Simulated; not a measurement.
CaMg₂Bi₂ in space group P-3m1 (No. 164; Ca on 1a, Mg on 2d, Bi on 2d), plane-wave PAW PBEsol. The conduction-band minimum lies at Γ, with 1 equivalent valley. Second derivatives d²E/dk² of the lowest band at one valley (eV·Å²), along Cartesian directions:

| direction | d²E/dk² |
|---|---|
| [100] | 178.9 |
| [010] | 178.9 |
| [001] | 203.4 |
| [110] | 178.9 |
| [101] | 191.4 |
| [011] | 191.3 |

Find the principal effective masses, the density-of-states mass and the conductivity mass.

Off-diagonal terms follow from H_xy = H[110] − (H_xx + H_yy)/2, and m*/mₑ = 7.620 eV·Å² over each eigenvalue: 0.037, 0.043, 0.043. One valley's DOS mass (m₁m₂m₃)^(1/3) = 0.041, conductivity mass 3/(Σ 1/mᵢ) = 0.041 mₑ.

What effective density of states Nc follows at 300 K for parabolic valleys?

Nc = 2.509e19 × 1 × (0.041)^(3/2) ≈ 2.1e17 cm⁻³.

The first step of the workflow began from a Materials Project structure, measured or hypothetical; the Crystallography Open Database files this formula in space group No. 164, but the cells were not matched. Its standing as an ambient phase is unchecked. Symmetry was held in the PBEsol relaxation; its stability against distortions is not shown here. Scalar-relativistic: spin–orbit coupling is off unless named, which matters more the heavier the elements.

Potentials: the later of the program's two PAW sets.

Edges and masses are those of Kohn–Sham bands, whose gap is no quasiparticle gap.
